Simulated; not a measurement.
How much do the gradients of CdS depend on the method?

Cell: a computed structure from the Materials Project (it need not be an observed phase), whose atoms a relaxation with PBE at fixed cell left in place.

```cif
data_structure
_symmetry_space_group_name_H-M 'P 1'
_symmetry_Int_Tables_number 1
_cell_length_a 4.1688
_cell_length_b 4.1688
_cell_length_c 6.7796
_cell_angle_alpha 90.000
_cell_angle_beta 90.000
_cell_angle_gamma 120.000
_cell_volume 102.04
loop_
_atom_site_label
_atom_site_type_symbol
_atom_site_fract_x
_atom_site_fract_y
_atom_site_fract_z
_atom_site_occupancy
Cd1 Cd 0.66667 0.33333 0.50022 1
Cd2 Cd 0.33333 0.66667 0.00022 1
S3 S 0.66667 0.33333 0.87678 1
S4 S 0.33333 0.66667 0.37678 1
```

Sites (sets of like atoms) are named by element and the number of their first atom in this list.

First run. All values are calculated (DFT, PBE, plane waves and PAW, scalar-relativistic, 420 eV cutoff, Γ-centred 9×9×5 k-points, Fermi–Dirac smearing 0.01 eV), not measured.

```csv
site,atom,V_zz (10²¹ V/m²),η
Cd,1,0.24,0.00
```

Second run. The same atoms and settings, except that the functional is r2SCAN and the cutoff is 500 eV.

Task: Given the first result, estimate the second.

Result: 

```tsv
site	atom	V_zz	η	change of V_zz
Cd	1	0.29	0.00	+0.05
```

The largest change of V_zz is on Cd, from 0.24 to 0.29. Sites with |V_zz| of 0.02 or less aren't listed.

For the first run: Without spin–orbit coupling (the program notes it for Cd) the gradients can shift by some per cent, and by up to a factor of two, as the program warns.
For the second run: Without spin–orbit coupling (the program notes it for Cd) the gradients can shift by some per cent, and by up to a factor of two, as the program warns.

Of two timed runs behind this (inputs of 4 atoms), the shorter took 36 s of wall time and the longer 64 s, on one thread of Arm Neoverse N1. Launch command: `dft run input.yaml --threads 1 --pin off --max-ram 3072MiB --backend cpu --events-out ev --progress --plain --runs-dir out`. The hosts were shared with other jobs. The program was a development build.
